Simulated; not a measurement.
A run. Input:

Input:
```yaml
crystal:
  lattice:
    - [0.0, 2.635702598, 2.635702598]
    - [2.635702598, 0.0, 2.635702598]
    - [2.635702598, 2.635702598, 0.0]
  atoms:
    - { symbol: Ir, position: [0.0, 0.0, 0.0] }
    - { symbol: Nb, position: [0.5, 0.5, 0.5] }
kpoints:
  mp_grid: { grid: [13, 13, 13] }
basis: { xc_grid: 2 }
hamiltonian:
  xc: pbe
  pseudopotentials: { kind: paw }
scf:
  occupations: { method: gaussian, width: 0.1 }
relax:
  f_tol: 0.01
  max_steps: 60
  cell: { stress_tol: 0.015 }
output: { eigenvalues: true }
```

Output (shortened):

```
Pseudopotential: Ir, paw, valence charge 17
Pseudopotential: Nb, paw, valence charge 13
Functional definition: PBE
Crystal: 2 atoms, lattice volume = 36.620 Å³
Basis set: ecut = 420 eV, 725 PW (Γ), exchange–correlation on 50×50×50 points (8 copies of the dense FFT grid, shifted against one another)
Bands: 19, of which v1, the nominal top of the filled ones, is band 15 counted from 1 (14 counted from 0)
Symmetry: 48 space group operations
Space group: Fm-3m (ITA 225), of the structure as read, at distance tolerance 3.3e-5 Å
k-points: 84 of 2197
SCF iter   1: F=—  HF=-16487.451789 eV  |F-HF|=—  |Δ(HF+E_count)|=         —  Δρ=5.77e-3  dr2=1.26e-2  ethr=1.77e-3  ⟨swp⟩=4.8  Hψ=6454  notcnv=0
preconditioner: auto → Kerker (q_TF=auto, 2.639 Å⁻¹)
SCF iter   2: F=—  HF=-16487.451790 eV  |F-HF|=—  |Δ(HF+E_count)|=   5.75e-7  Δρ=3.10e-3  dr2=3.59e-3  ethr=4.21e-5  ⟨swp⟩=1.8  Hψ=2444  notcnv=0
SCF iter   3: F=—  HF=-16487.451412 eV  |F-HF|=—  |Δ(HF+E_count)|=   3.78e-4  Δρ=3.52e-4  dr2=2.68e-5  ethr=1.20e-5  ⟨swp⟩=2.2  Hψ=1990  notcnv=0
SCF iter   4: F=—  HF=-16487.451425 eV  |F-HF|=—  |Δ(HF+E_count)|=   1.35e-5  Δρ=8.73e-5  dr2=3.66e-6  ethr=8.95e-8  ⟨swp⟩=2.3  Hψ=2635  notcnv=0
SCF iter   5: F=—  HF=-16487.451425 eV  |F-HF|=—  |Δ(HF+E_count)|=   2.40e-7  Δρ=2.49e-5  dr2=2.17e-7  ethr=1.22e-8  ⟨swp⟩=2.0  Hψ=2034  notcnv=0
SCF iter   6: F=-16487.451425 eV  HF=-16487.451425 eV  |F-HF|=9.23e-9  |Δ(HF+E_count)|=   1.27e-8  Δρ=6.69e-6  dr2=1.94e-8  ethr=3.33e-10  ⟨swp⟩=4.6  Hψ=5048  notcnv=0
SCF 1 converged in 6 iterations: F = -16487.451425 eV  dr2 = 1.94e-8
relax step   1: F+E_penalty+E_count = -16487.45142532 eV  Δ(F+E_penalty+E_count) = +0.000e0 eV  max|allowed force component| = 0.0 eV/Å  Δτ_max = 0.0000 Å  P = +0.003 GPa  Ω = 36.620 Å³  (6 SCF iters, dr2 threshold 1.00e-7 eV, accepted)
Crystal: 2 atoms, lattice volume = 36.620 Å³
iter 1 solved again at ethr=6.60e-8 eV; its pass at ethr=3.10e-3 eV (dr2=1.98e-5 eV) is discarded
SCF iter   1: F=—  HF=-16487.451423 eV  |F-HF|=—  |Δ(HF+E_count)|=         —  Δρ=6.18e-6  dr2=1.56e-8  ethr=6.60e-8  ⟨swp⟩=3.1  Hψ=10820  notcnv=0
preconditioner: auto → Kerker (q_TF=auto, 2.639 Å⁻¹)
SCF iter   2: F=—  HF=-16487.451425 eV  |F-HF|=—  |Δ(HF+E_count)|=   2.08e-6  Δρ=4.34e-6  dr2=8.04e-9  ethr=5.19e-11  ⟨swp⟩=2.2  Hψ=2725  notcnv=0
SCF iter   3: F=—  HF=-16487.451425 eV  |F-HF|=—  |Δ(HF+E_count)|=  4.15e-10  Δρ=1.49e-6  dr2=1.26e-9  ethr=2.68e-11  ⟨swp⟩=2.0  Hψ=2030  notcnv=0
SCF iter   4: F=—  HF=-16487.451425 eV  |F-HF|=—  |Δ(HF+E_count)|=  1.64e-10  Δρ=3.71e-7  dr2=7.42e-11  ethr=4.21e-12  ⟨swp⟩=1.6  Hψ=1831  notcnv=0
SCF iter   5: F=—  HF=-16487.451425 eV  |F-HF|=—  |Δ(HF+E_count)|=  1.09e-11  Δρ=1.65e-7  dr2=1.62e-11  ethr=1.00e-12  ⟨swp⟩=1.0  Hψ=1596  notcnv=0
iter 6 did not close the SCF: its close was put off for the readings that it lacked (scf_convergence_deferred on its scf_iter line)
SCF iter   6: F=-16487.451425 eV  HF=-16487.451425 eV  |F-HF|=3.64e-12  |Δ(HF+E_count)|=    0.00e0  Δρ=3.78e-8  dr2=8.41e-13  ethr=1.00e-12  ⟨swp⟩=1.0  Hψ=1596  notcnv=0
iter 7 did not close the SCF: its close was put off for the readings that it lacked (scf_convergence_deferred on its scf_iter line)
SCF iter   7: F=-16487.451425 eV  HF=-16487.451425 eV  |F-HF|=3.64e-12  |Δ(HF+E_count)|=    0.00e0  Δρ=1.19e-8  dr2=9.13e-14  ethr=1.00e-12  ⟨swp⟩=1.0  Hψ=1596  notcnv=0
iter 8 did not close the SCF: its close was put off for the readings that it lacked (scf_convergence_deferred on its scf_iter line)
SCF iter   8: F=-16487.451425 eV  HF=-16487.451425 eV  |F-HF|=3.64e-12  |Δ(HF+E_count)|=    0.00e0  Δρ=1.48e-9  dr2=1.03e-15  ethr=1.00e-12  ⟨swp⟩=1.0  Hψ=1596  notcnv=0
iter 9 did not close the SCF: its close was put off for the readings that it lacked (scf_convergence_deferred on its scf_iter line)
SCF iter   9: F=-16487.451425 eV  HF=-16487.451425 eV  |F-HF|=3.64e-12  |Δ(HF+E_count)|=    0.00e0  Δρ=5.64e-10  dr2=2.00e-16  ethr=1.00e-12  ⟨swp⟩=1.0  Hψ=1596  notcnv=0
SCF iter  10: F=-16487.451425 eV  HF=-16487.451425 eV  |F-HF|=7.28e-12  |Δ(HF+E_count)|=    0.00e0  Δρ=5.74e-11  dr2=1.99e-18  ethr=1.00e-12  ⟨swp⟩=1.5  Hψ=3613  notcnv=0
SCF 2 converged in 10 iterations: F = -16487.451425 eV  dr2 = 1.99e-18
relax step   2: F+E_penalty+E_count = -16487.45142533 eV  Δ(F+E_penalty+E_count) = -9.331e-9 eV  max|allowed force component| = 0.0 eV/Å  Δτ_max = 0.0000 Å  P = +0.003 GPa  Ω = 36.620 Å³  stress off target by 3.17e-3 GPa  SCF on the basis re-selected at this …
basis re-selected at this cell: Δ(F+E_penalty+E_count) = -9.331e-9 eV, ΔP =  0.000 GPa vs the last step
the relaxation is at rest under the 48 symmetry operations that the run kept from its start: a minimum is not shown …
SCF converged after 10 iterations
Stability not checked: this state was not tested for a lower state beside it, because too few of the mixer's solves of this state at the end of the SCF gave a …
Free energy (F): -16487.451425 eV
Harris-Foulkes:  -16487.451425 eV  (|F-HF|=7.28e-12)
Internal energy: -16487.443476 eV  (E = F + TS)
E sigma→0 (E₀):  -16487.447451 eV
Entropy (-TS):   -0.007949 eV (-3.975 meV/atom)
Fermi energy:    18.582712 eV
--- Per-component energies (eV) ---
  E_band       = -267.790828
  E_kinetic    = 1015.389418
  E_local      = -2237.174609  (includes V_loc(G=0)·N_el)
  E_nonlocal   = 193.954789
  E_hartree    = 805.963792
  E_xc         = -442.463825
  E_vxc        = -511.589497  (∫ρ·V_xc dr)
  E_paw        = -12297.193781  (= ΣΔE_a)
  E_vpaw       = -340.298589  (= ΣTr[D̂ρ^β])
  E_aug_tail   = 0.000075  (compensation charges beyond the density's cutoff)
  E_ewald      = -3525.919335
  E_smearing   = -0.007949  (= −TS)
  E_closure    = 0.000000  (closes the sum)
  Σ components = -16487.451425   (vs F -16487.451425, Δ=0.00e0)
  [band-id]    e_kinetic+e_local+e_nonlocal+2·e_hartree+e_vxc+e_vpaw+e_augmentation_tail = -267.790828   (vs E_band -267.790828, Δ=5.81e-8)
--- Forces (eV/Å), atoms counted from 1 ---
  atom   1  Ir     0.00000000     0.00000000     0.00000000
  atom   2  Nb     0.00000000     0.00000000     0.00000000
  max |Σ_I F_I| component: 0.0 eV/Å
--- Stress (GPa, compression-positive) ---
        0.003165       0.000000       0.000000
        0.000000       0.003165       0.000000
        0.000000       0.000000       0.003165
  P = ⅓ Tr σ = 0.0032 GPa (0.032 kbar)
--- Band table (eV; the first three rows and the last of 84) ---
  k-point 0: bands = ["-73.4538", "-37.0533", "-30.3872", "-30.3872", "-30.3872", "-13.0412", "-13.0412", "-13.0412", "10.7341", "13.5266", "13.5266", "14.0689", "14.0689", "14.0689", "21.4189", "21.4189", "21.4189", "23.7677", "23.7677"]
  k-point 1: bands = ["-73.4537", "-37.0534", "-30.3873", "-30.3873", "-30.3870", "-13.0506", "-13.0444", "-13.0444", "10.8700", "13.6086", "13.6086", "14.0740", "14.1470", "14.1470", "21.2577", "21.3214", "21.3214", "23.3740", "23.3740"]
  k-point 2: bands = ["-73.4536", "-37.0536", "-30.3875", "-30.3875", "-30.3864", "-13.0767", "-13.0534", "-13.0534", "11.2684", "13.8511", "13.8511", "14.0987", "14.3767", "14.3767", "20.8050", "21.0201", "21.0201", "22.4684", "22.4684"]
  k-point 83: bands = ["-73.4531", "-37.0446", "-30.4046", "-30.4036", "-30.3863", "-13.1306", "-13.1125", "-13.1085", "14.0616", "14.2184", "14.5474", "14.5885", "16.1439", "17.0242", "18.1416", "19.5505", "19.7626", "20.2260", "21.7039"]
--- Relaxed structure (1 steps of the walk, 1 accepted, 1 SCFs on fresh bases) ---
  F+E_penalty+E_count = -16487.45142533 eV   max|allowed force component| = 0.0 eV/Å   (the final SCF, on the basis selected at the relaxed cell)
  cell:  # Å, volume = 36.6201 Å³
    - [0.0, 2.635702598, 2.635702598]
    - [2.635702598, 0.0, 2.635702598]
    - [2.635702598, 2.635702598, 0.0]
  atoms:
    - { symbol: Ir, position: [0.0, 0.0, 0.0] }
    - { symbol: Nb, position: [0.49999999999999994, 0.49999999999999994, 0.49999999999999994] }
```

Cost: about 8 core-seconds (a rough figure) on shared cores.

The start of the workflow was typed in or built on a structure type; neither database checked (COD, Materials Project) lists it. COD files the formula under space group No. 123. Its standing as an ambient phase is unchecked. The PBE relaxation kept the symmetry of its start; whether a distortion lowers the energy is not shown. No spin polarisation was allowed. Scalar-relativistic: spin–orbit coupling is off unless named, which matters more the heavier the elements.

Potentials: the later of the program's two PAW sets.

The program is a plane-wave DFT code.
